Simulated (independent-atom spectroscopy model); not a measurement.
Simulated ion backscattering from a thin film (Rutherford cross sections with L'Ecuyer screening, mean atomic weights, no energy loss or resonances); ideal resolution, and atoms about as light as the ion give no peak. Conditions: 2 MeV ⁴He ions, scattering angle 170°.

Task: Which composition gives this spectrum?

| energy (keV) | relative intensity |
| --- | --- |
| 1568 | 20.1 |
| 1635 | 77.6 |
| 1775 | 67.6 |
| 1816 | 100.0 |

In this model the signal per atom, relative to the largest, is 0.201 for the peak at 1568, 0.259 for the peak at 1635, 0.676 for the peak at 1775, 1.00 for the peak at 1816.

A. Cs₂Ho₂ZnSe₆
B. Cs₂Ho₂Zn₃Se₃
C. CsHoZnSe₃
D. Cs₂Ho₂ZnSe₃

Result: C. Assignments: 1568 Zn, 1635 Se, 1775 Cs, 1816 Ho. Intensity over signal per atom gives Zn 20.1/0.201 ≈ 100, Se 77.6/0.259 ≈ 300, Cs 67.6/0.676 ≈ 100, Ho 100.0/1.00 ≈ 100, in the ratio 1 : 3 : 1 : 1.
